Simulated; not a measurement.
B4C:
```cif
data_C6B24
_chemical_formula_sum 'B24 C6'
_space_group_name_H-M_alt 'Cm'
_space_group_IT_number 8
_space_group_name_Hall 'C -2y'
_cell_length_a 8.74242
_cell_length_b 5.57968
_cell_length_c 5.02774
_cell_angle_alpha 90.000
_cell_angle_beta 118.741
_cell_angle_gamma 90.000
loop_
_space_group_symop_operation_xyz
  'x, y, z'
  'x, -y, z'
  'x+1/2, y+1/2, z'
  'x+1/2, -y+1/2, z'
loop_
_atom_site_label
_atom_site_type_symbol
_atom_site_symmetry_multiplicity
_atom_site_Wyckoff_symbol
_atom_site_fract_x
_atom_site_fract_y
_atom_site_fract_z
_atom_site_occupancy
B1 B 2 a 0.00825 0.50000 0.16166 1
B2 B 4 b 0.33707 0.16093 0.51602 1
B3 B 4 b 0.16842 0.33750 0.49456 1
B4 B 2 a 0.19295 0.50000 0.81916 1
B5 B 2 a 0.31040 0.00000 0.18807 1
B6 B 4 b 0.44265 0.25448 0.30494 1
B7 B 4 b 0.06065 0.24316 0.70119 1
B8 B 2 a 0.49960 0.50000 0.01212 1
C1 C 2 a 0.49669 0.00000 0.82437 1
C2 C 2 a 0.37440 0.50000 0.11870 1
C3 C 2 a 0.12149 0.00000 0.89639 1
```
(The calculation used a cell of 15 atoms; values per cell refer to that cell.)

Relaxed at zero pressure with PBEsol in a plane-wave PAW code.

Problem. The volume is raised by 6 % and shape and atoms relax at that volume. What pressure results, and how do the axes share the change?

Solution. -12.8 GPa; a 2.0 %, b 1.9 %, c 2.2 %; the energy rises by 18 meV/atom.

Problem. The gap sampled on the k-mesh is 2.82 eV before. And after?

Solution. 2.87 eV.

Problem. Give the new structure.

Solution. 
Space group Cm (No. 8); a = 8.9205 Å, b = 5.6875 Å, c = 5.1360 Å, α = γ = 90.00°, β = 118.99°

```json
[
 {"atom": "B", "site": "2a", "symmetry": "m", "x": "0.0076", "y": "0.5000", "z": "0.1626"},
 {"atom": "B", "site": "4b", "symmetry": "1", "x": "0.3373", "y": "0.1607", "z": "0.5149"},
 {"atom": "B", "site": "4b", "symmetry": "1", "x": "0.1680", "y": "0.3377", "z": "0.4960"},
 {"atom": "B", "site": "2a", "symmetry": "m", "x": "0.1934", "y": "0.5000", "z": "0.8196"},
 {"atom": "B", "site": "2a", "symmetry": "m", "x": "0.3099", "y": "0.0000", "z": "0.1883"},
 {"atom": "B", "site": "4b", "symmetry": "1", "x": "0.4424", "y": "0.2541", "z": "0.3054"},
 {"atom": "B", "site": "4b", "symmetry": "1", "x": "0.0607", "y": "0.2438", "z": "0.7010"},
 {"atom": "B", "site": "2a", "symmetry": "m", "x": "0.4993", "y": "0.5000", "z": "0.0101"},
 {"atom": "C", "site": "2a", "symmetry": "m", "x": "0.4976", "y": "0.0000", "z": "0.8243"},
 {"atom": "C", "site": "2a", "symmetry": "m", "x": "0.3767", "y": "0.5000", "z": "0.1180"},
 {"atom": "C", "site": "2a", "symmetry": "m", "x": "0.1200", "y": "0.0000", "z": "0.8964"}
]
```

The phase is kept; no other phase was compared at this pressure.

The workflow started from a Materials Project entry (that database holds measured and hypothetical structures alike); the Crystallography Open Database copy checked does not list it. Whether it is the stable phase at ambient conditions was not checked. Symmetry was held in the PBEsol relaxation; phonons on a q-mesh show no instability.

Potentials: the earlier of the program's two PAW sets. The files were generated under PBE; for other functionals the program regenerates the frozen cores, and for LDA and PBEsol the local potential too.
